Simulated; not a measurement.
TiB2 in space group P6/mmm (No. 191; Ti on 1a, B on 2d) under volume change, plane-wave PAW PBEsol, shape and atoms relaxed at each volume.

```json
[
 {"V (Å³/atom)": "7.617", "E − E(relaxed) (meV/atom)": "64.9", "P (GPa)": "29.83"},
 {"V (Å³/atom)": "7.868", "E − E(relaxed) (meV/atom)": "27.4", "P (GPa)": "18.38"},
 {"V (Å³/atom)": "8.119", "E − E(relaxed) (meV/atom)": "6.5", "P (GPa)": "8.50"},
 {"V (Å³/atom)": "8.370", "E − E(relaxed) (meV/atom)": "0.0", "P (GPa)": "-0.02"},
 {"V (Å³/atom)": "8.621", "E − E(relaxed) (meV/atom)": "5.9", "P (GPa)": "-7.38"},
 {"V (Å³/atom)": "8.872", "E − E(relaxed) (meV/atom)": "22.6", "P (GPa)": "-13.73"},
 {"V (Å³/atom)": "9.124", "E − E(relaxed) (meV/atom)": "48.5", "P (GPa)": "-19.22"}
]
```

### Question
What does a third-order Birch–Murnaghan fit give for V₀, B₀ and B′?

### Answer
V₀ = 8.37 Å³/atom, B₀ = 264 GPa, B′ = 3.9.

The PBEsol relaxation kept the symmetry of its start. No spin polarisation was allowed.

Potentials: the earlier of the program's two PAW sets. The files were generated under PBE; for other functionals the program regenerates the frozen cores, and for LDA and PBEsol the local potential too.
